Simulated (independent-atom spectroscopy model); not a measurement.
MnSi: X-ray fluorescence

Material: MnSi, density 5.831 g/cm³ (from a cell in the Crystallography Open Database). Calculated with the Sherman equation for a thick sample under monochromatic light: primary fluorescence only, ideal detector. Only a fixed set of main lines is modelled (Kα, Kβ; from Sc Lℓ, Lη, Lα, Lβ1-4,6,15, Lγ1-3; from Gd Mα and Mβ, which are rough), and Siegbahn partners within 80 eV are merged at their weighted mean. Lines under 1 keV or 0.3 % are left out.

Conditions: 59.54 keV photons, incidence 45°, take-off 45° from the surface.

| energy (keV) | assignment | relative intensity | depth (μm) |
| --- | --- | --- | --- |
| 5.895 | Mn Kα1,2 | 100.0 | 12 |
| 6.490 | Mn Kβ1,3 | 17.5 | 15 |

The depth is the 1/e sampling depth of each line in this geometry.

No peak is listed for Si: its lines are not excited, lie outside the range or fall under the cut.
